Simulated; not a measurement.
Polymorphs of AlN, each relaxed with the unnamed program at the LDA level (PAW):

A: rock salt (Fm-3m), a = b = c = 4.0110 Å, α = β = γ = 90.00°

B: zinc blende (F-43m), a = 4.3423 Å, b = 4.3423 Å, c = 4.3423 Å, α = 90.00°, β = 90.00°, γ = 90.00°

C: P6_3/mmc, a = b = 3.276 Å, c = 4.102 Å, α = β = 90.00°, γ = 120.00°

D: P6_3mc, a = b = 3.0783 Å, c = 9.9681 Å, α = β = 90.00°, γ = 120.00°

Question: Put the candidates in order of energy per atom at 0 K, lowest first, for LDA.

Answer: D (+0 meV/atom), B (+11 meV/atom), C (+79 meV/atom), A (+86 meV/atom)

Question: Give each one's gap.

Answer: A 4.71 eV; B 3.25 eV; C 3.62 eV; D 3.97 eV.

None of the four is the usual ambient phase, wurtzite, which is not among the candidates; D is the 4H polytype, with four Al–N layers along c. All cells were relaxed under the symmetry of their starts (and spin orders); stability against distortions was not tested throughout.

Energies hold the estimated change up to a 700 eV cutoff; steps of a few meV lie near the error of the meshes.

Potentials: the later of the program's two PAW sets.
